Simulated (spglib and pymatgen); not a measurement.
Total pair distribution g(r) of the ideal crystal, all pairs weighted alike, broadened by a Gaussian of σ = 0.08 Å:

(r (Å), g(r)): (2.1, 0.00); (2.2, 0.03); (2.3, 0.49); (2.4, 2.00); (2.5, 1.78); (2.6, 1.48); (2.7, 3.53); (2.8, 2.21); (2.9, 0.29); (3.0, 0.01); (3.1, 0.00); (3.2, 0.00); (3.3, 0.00); (3.4, 0.08); (3.5, 0.92); (3.6, 2.33); (3.7, 2.10); (3.8, 1.60); (3.9, 0.88); (4.0, 1.32); (4.1, 3.45); (4.2, 2.59); (4.3, 0.54); (4.4, 0.03); (4.5, 0.02); (4.6, 0.28); (4.7, 0.87); (4.8, 0.69); (4.9, 0.99); (5.0, 1.57); (5.1, 0.60); (5.2, 0.12); (5.3, 0.37); (5.4, 0.50); (5.5, 0.49); (5.6, 0.38); (5.7, 0.48); (5.8, 0.80); (5.9, 0.33); (6.0, 0.42)

**Question.** Which structure gives this pair distribution?
A. CdS, F-43m (No. 216), a = b = c = 5.8859 Å, α = β = γ = 90.00°
B. CdAs2, I4₁22 (No. 98), a = b = 8.0381 Å, c = 4.7256 Å, α = β = γ = 90.00°
C. AlAs, F-43m (No. 216), a = b = c = 5.6758 Å, α = β = γ = 90.00°
D. CdTe, F-43m (No. 216), a = b = c = 6.5642 Å, α = β = γ = 90.00°

**Answer.** B, CdAs2, I4₁22 (No. 98), a = b = 8.0381 Å, c = 4.7256 Å, α = β = γ = 90.00°

Other candidates: AlAs, DFT-relaxed, Materials Project mp-2172; CdS, DFT-relaxed, Materials Project mp-2469; CdTe, DFT-relaxed, Materials Project mp-406.

Structure: Materials Project mp-471, relaxed with DFT. By spglib and pymatgen, symprec 0.01 Å.
